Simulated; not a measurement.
Zn2SnO4:
```cif
data_O32Sn8Zn16
_chemical_formula_sum 'Zn16 Sn8 O32'
_space_group_name_H-M_alt 'Fd-3m :1'
_space_group_IT_number 227
_space_group_name_Hall 'F 4d 2 3 -1d'
_cell_length_a 8.63653
_cell_length_b 8.63653
_cell_length_c 8.63653
_cell_angle_alpha 90.000
_cell_angle_beta 90.000
_cell_angle_gamma 90.000
loop_
_atom_site_label
_atom_site_type_symbol
_atom_site_symmetry_multiplicity
_atom_site_Wyckoff_symbol
_atom_site_fract_x
_atom_site_fract_y
_atom_site_fract_z
_atom_site_occupancy
Zn1 Zn 16 c 0.12500 0.12500 0.12500 1
Sn1 Sn 8 b 0.50000 0.50000 0.50000 1
O1 O 32 e 0.36753 0.36753 0.36753 1
```
(The calculation used a cell of 14 atoms; values per cell refer to that cell.)

This is the PBEsol-relaxed structure.

Task: All from plane-wave PAW PBEsol, unless another level is named. Predict the Hill bulk and shear moduli.

Result: 168 and 48.7 GPa.

Task: And the highest zone-centre frequency (without LO–TO term)?

Result: 672 cm⁻¹.

A made-up cell: these elements were put on the sites of a structure type; the Crystallography Open Database copy checked does not list it. Whether it is the stable phase at ambient conditions was not checked. The PBEsol relaxation kept the symmetry of its start; of distortions, only those at the zone centre were tested. Scalar-relativistic: spin–orbit coupling is off unless named, which matters more the heavier the elements.

Potentials: the earlier of the program's two PAW sets. The files were generated under PBE; for other functionals the program regenerates the frozen cores, and for LDA and PBEsol the local potential too.
